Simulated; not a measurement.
An input:

Input:
```yaml
crystal:
  lattice:
    - [3.9105100908, 2.1501933782, 0.0]
    - [-3.9105100908, 2.1501933782, 0.0]
    - [-0.1744110202, 0.0, 5.3711688999]
  atoms:
    - { symbol: Te, position: [0.2570990378, 0.2570990378, 0.5] }
    - { symbol: Se, position: [0.7572167218, 0.9856842404, 0.8377777438] }
    - { symbol: Se, position: [0.9856842404, 0.7572167218, 0.1622222562] }
kpoints:
  mp_grid: { grid: [7, 7, 5] }
  band_path:
    path:
      - [[0.0, 0.0, 0.0], [0.3256634101, 0.3256634101, 0.0]]  # Γ-C
      - [[-0.3256634101, 0.6743365899, 0.0], [-0.5, 0.5, 0.0], [0.0, 0.0, 0.0], [-0.5, 0.5, 0.5], [-0.3220896291, 0.6779103709, 0.5]]  # C_2-Y_2-Γ-M_2-D
      - [[0.3220896291, 0.3220896291, 0.5], [0.0, 0.0, 0.5], [0.0, 0.0, 0.0]]  # D_2-A-Γ
      - [[0.0, 0.5, 0.5], [0.0, 0.0, 0.0], [0.0, 0.5, 0.0]]  # L_2-Γ-V_2
      - [VBM, CBM]
    npoints: 12
basis: { xc_grid: 2 }
hamiltonian:
  xc: pbe
  pseudopotentials: { kind: paw }
scf:
  n_extra_bands: 8
  convergence: { dr2_threshold: 0.0000000001 }
  occupations: { method: fixed }
checkpoint: { write: static.run }
output:
  forces: true
  stress: true
  eigenvalues: true
  cutoff_correction: 700 eV
  dos:
    e_range: [-15.0, 12.0]
    de: 0.05
    nscf_kmesh: { grid: [11, 11, 8] }
    projected: { site_lists: { cell: [Se, Te] } }
```

**Question.** How many symmetry operations and irreducible k-points will the run report?

**Answer.** 2 operations, 72 of 245 k-points.

**Question.** With a cutoff of 420 eV, how many plane waves at Γ?

**Answer.** 1769.

It took about 2.4 core-minutes (a rough figure) on shared server cores.

Space group C2. The workflow started from a Materials Project entry (that database holds measured and hypothetical structures alike); the Crystallography Open Database copy checked does not list it. Whether it is the stable phase at ambient conditions was not checked. The PBE relaxation kept the symmetry of its start; whether a distortion lowers the energy is not shown. A crystal of weakly bound chains computed without a dispersion correction: the cell and the soft elastic constants depend strongly on that. Scalar-relativistic: spin–orbit coupling is off unless named, which matters more the heavier the elements.

Potentials: the later of the program's two PAW sets.

The program is a plane-wave DFT code.
